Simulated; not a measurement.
Li started at a second open point in monoclinic HfO2, 97 atoms, charge +1

Theory: DFT, PBEsol, PAW, plane waves.

Command:

```sh
dft run in.yaml --threads 4 --pin off --max-ram 61750MiB --runs-dir r --events-out ev --progress --plain --backend cuda --devices 0, --max-vram 37GiB
```

The input less its lattice and atoms:

```yaml
crystal:
  symmetry: { detect: false }
kpoints:
  mp_grid: { grid: [1, 1, 1], shift: [0.25, 0.25, 0.25] }
hamiltonian:
  xc: pbesol
total_charge: 1
scf:
  occupations: { method: fermi_dirac, width: 0.01 }
relax:
  f_tol: 0.03
  max_steps: 80
  escape_saddle: false
  adjacent_minimum: "off"
output:
  forces: true
  eigenvalues: true
  populations: true
  charged_corrections: { epsilon: 18 }
  write_density: true
  write_potential: true
  elf: true
  volumetric_format: npy
```

Start:

```xyz
97
Lattice="10.1920 0.0000 -0.0281 0.0000 10.3531 0.0000 -1.7307 0.0000 10.3983" Properties=species:S:1:pos:R:3 pbc="T T T"
Hf    1.2194    0.2489    1.0486
Hf    0.3311    0.2624    6.2823
Hf    1.2113    5.3681    1.0850
Hf    0.3670    5.4301    6.2662
Hf    6.3409    0.2145    1.0881
Hf    5.4872    0.2454    6.2320
Hf    6.3129    5.3860    1.1047
Hf    5.4556    5.4180    6.2623
Hf    3.4020    2.8140    1.5105
Hf    2.5750    2.8174    6.7170
Hf    3.4081    8.0009    1.5176
Hf    2.5648    8.0080    6.6952
Hf    8.5027    2.8118    1.4881
Hf    7.6793    2.8206    6.6748
Hf    8.5367    7.9690    1.5192
Hf    7.6732    7.9664    6.7123
Hf    3.0416    4.9858    4.1216
Hf    2.1750    4.9454    9.2921
Hf    3.0409   10.1503    4.1339
Hf    2.1444   10.1401    9.3007
Hf    8.1249    4.9937    4.1414
Hf    7.2167    4.9707    9.2816
Hf    8.0698   10.1463    4.0567
Hf    7.2338   10.1137    9.2619
Hf    0.8162    2.3567    3.6749
Hf   -0.1004    2.3673    8.8607
Hf    0.8346    7.5437    3.6858
Hf   -0.1032    7.5025    8.9145
Hf    5.8946    2.3606    3.6757
Hf    5.0264    2.3535    8.8716
Hf    5.8866    7.5441    3.6309
Hf    5.0408    7.5317    8.8720
O     0.0718    1.7377    1.7539
O    -0.7635    1.7560    6.9497
O     0.0554    6.9011    1.7374
O    -0.8117    6.9231    6.9557
O     5.1569    1.7766    1.7452
O     4.2941    1.7221    6.9591
O     5.1648    6.9029    1.7790
O     4.2911    6.9578    6.9305
O     4.5675    4.3571    0.8461
O     3.7183    4.3096    5.9967
O     4.6029    9.5590    0.7855
O     3.7184    9.4880    6.0193
O     9.6862    4.3745    0.7955
O     8.8036    4.3523    5.9818
O     9.6820    9.5203    0.8037
O     8.8191    9.4858    5.9790
O     4.1386    3.4339    3.4245
O     3.3202    3.4432    8.6411
O     4.1472    8.5602    3.4191
O     3.3140    8.6383    8.6564
O     9.2619    3.4214    3.3760
O     8.4440    3.4478    8.6005
O     9.2807    8.6232    3.3860
O     8.3862    8.5904    8.5870
O    -0.3653    0.8476    4.3761
O    -1.2456    0.8294    9.5883
O    -0.3512    6.0284    4.3416
O    -1.2155    5.9837    9.5722
O     4.7183    0.8250    4.3724
O     3.8127    0.8621    9.5678
O     4.7487    5.9992    4.3367
O     3.8419    6.0137    9.5365
O     1.8818    3.9245    2.4808
O     1.0142    3.9374    7.6929
O     1.8805    9.1349    2.4609
O     1.0065    9.1515    7.6892
O     6.9449    3.8844    2.4221
O     6.0676    3.9342    7.7089
O     6.9725    9.1229    2.4589
O     6.1035    9.1232    7.6933
O     2.8294    1.3379    0.1081
O     1.9349    1.3467    5.2975
O     2.7982    6.5224    0.1018
O     1.9118    6.5216    5.2929
O     7.8992    1.3584    0.1045
O     6.9849    1.3493    5.2778
O     7.9275    6.4632    0.1109
O     7.0157    6.4751    5.2564
O     2.3925    1.2063    2.6825
O     1.4898    1.2241    7.8805
O     2.3653    6.4292    2.6986
O     1.5138    6.4286    7.9044
O     7.4717    1.2531    2.6816
O     6.5834    1.2816    7.8555
O     7.4573    6.4164    2.6985
O     6.6183    6.4216    7.9129
O     1.4045    3.8370    5.0947
O     0.5398    3.8117   10.3111
O     1.4194    9.0096    5.0661
O     0.5661    9.0349   10.2827
O     6.5242    3.8247    5.0710
O     5.6724    3.8246   10.2836
O     6.4878    8.9824    5.0925
O     5.6178    9.0066   10.2771
Li    4.7974    2.7439    5.3124
```

Steps:

```json
{"step": "start", "energy less the first (eV)": "0.000", "largest force component (eV/Å)": "6.455"}
{"step": "1", "energy less the first (eV)": "-2.220", "largest force component (eV/Å)": "1.750"}
{"step": "2", "energy less the first (eV)": "-2.707", "largest force component (eV/Å)": "0.591"}
{"step": "3", "energy less the first (eV)": "-2.777", "largest force component (eV/Å)": "0.410"}
{"step": "4", "energy less the first (eV)": "-2.849", "largest force component (eV/Å)": "0.088"}
{"step": "5", "energy less the first (eV)": "-2.853", "largest force component (eV/Å)": "0.076"}
{"step": "6", "energy less the first (eV)": "-2.854", "largest force component (eV/Å)": "0.008"}
```

End:

```xyz
97
Lattice="10.1920 0.0000 -0.0281 0.0000 10.3531 0.0000 -1.7307 0.0000 10.3983" Properties=species:S:1:pos:R:3 pbc="T T T"
Hf    1.2355    0.2095    1.0881
Hf    0.3575    0.2151    6.2769
Hf    1.2426    5.4015    1.0844
Hf    0.3449    5.4121    6.2784
Hf    6.3539    0.1879    1.0145
Hf    5.4828    0.2041    6.2535
Hf    6.3269    5.4008    1.0576
Hf    5.4676    5.4472    6.2761
Hf    3.4319    2.8000    1.5279
Hf    2.4354    2.8116    6.7798
Hf    3.4348    7.9945    1.5124
Hf    2.5564    7.9939    6.7093
Hf    8.5699    2.8101    1.4484
Hf    7.6661    2.7964    6.6845
Hf    8.5389    7.9756    1.4909
Hf    7.6632    7.9894    6.6943
Hf    2.9909    4.9593    4.1095
Hf    2.1190    4.9677    9.3319
Hf    3.0116   10.1466    4.1190
Hf    2.1307   10.1293    9.3108
Hf    8.0935    4.9487    4.0904
Hf    7.2303    4.9650    9.2834
Hf    8.1149   10.1068    4.0821
Hf    7.2307   10.1317    9.2816
Hf    0.7966    2.3665    3.6882
Hf   -0.0953    2.3668    8.9126
Hf    0.8097    7.5412    3.6804
Hf   -0.0661    7.5457    8.8819
Hf    6.0231    2.3200    3.5172
Hf    5.0213    2.3840    8.8493
Hf    5.8946    7.5420    3.6545
Hf    5.0206    7.5457    8.8666
O     0.1011    1.7655    1.7575
O    -0.7891    1.7571    6.9686
O     0.0817    6.9256    1.7700
O    -0.8007    6.9329    6.9673
O     5.1804    1.7210    1.7198
O     4.2865    1.8033    6.9043
O     5.1598    6.9190    1.7636
O     4.2861    6.9253    6.9621
O     4.5919    4.3327    0.8396
O     3.7166    4.3113    6.0281
O     4.6079    9.5031    0.7979
O     3.7415    9.5241    6.0199
O     9.6984    4.3501    0.7951
O     8.7858    4.3478    5.9983
O     9.6813    9.5189    0.8042
O     8.8248    9.5106    5.9962
O     4.2012    3.4017    3.4687
O     3.2647    3.4276    8.6308
O     4.1849    8.6453    3.4085
O     3.2909    8.6050    8.6114
O     9.2438    3.4090    3.4001
O     8.3637    3.4103    8.6068
O     9.2627    8.5810    3.4047
O     8.3934    8.6060    8.5969
O    -0.3480    0.8211    4.3565
O    -1.2291    0.8273    9.5696
O    -0.3709    6.0034    4.3598
O    -1.2194    6.0114    9.5645
O     4.7332    0.9344    4.3885
O     3.8774    0.8305    9.5145
O     4.7154    6.0309    4.3715
O     3.8603    6.0174    9.5616
O     1.8814    3.9283    2.5163
O     0.9412    3.9493    7.7248
O     1.8693    9.1019    2.5015
O     0.9964    9.1103    7.6911
O     6.9845    3.9069    2.4453
O     6.0839    3.9340    7.6521
O     6.9645    9.0856    2.4670
O     6.0936    9.0966    7.6723
O     2.7995    1.3346    0.1138
O     1.9289    1.3501    5.3167
O     2.8013    6.5162    0.1037
O     1.9256    6.5076    5.2981
O     7.9047    1.3467    0.0409
O     7.0643    1.3253    5.2338
O     7.8958    6.5150    0.0770
O     7.0260    6.5060    5.2793
O     2.3742    1.2541    2.7137
O     1.4804    1.2627    7.9169
O     2.3779    6.4314    2.7031
O     1.4992    6.4333    7.8955
O     7.5264    1.2040    2.6106
O     6.5783    1.2492    7.8471
O     7.4598    6.4117    2.6805
O     6.5949    6.4387    7.8783
O     1.4097    3.8423    5.1199
O     0.5613    3.8322   10.3177
O     1.4446    9.0213    5.0927
O     0.5647    9.0148   10.2966
O     6.4483    3.7847    5.0662
O     5.6652    3.8452   10.2554
O     6.5240    9.0187    5.0735
O     5.6678    9.0134   10.2636
Li    4.6477    2.8831    5.4346
```

Self-consistency was reached.

Time: 22 s of wall time on one NVIDIA H100 with 4 processor threads, on a host shared with other runs; peak host memory 1.4 GiB.

Q: How much energy did the relaxation gain, and which atom moved most?

A: 2.85 eV in 6 steps, from a start with small random displacements (neighbours that lie too close to an added atom are first pushed off); atom 97 (Li) moved 0.24 Å, the median atom 0.04 Å (drift of the whole cell removed).

The one k point has no symmetry partners, which can distort the end along one axis.
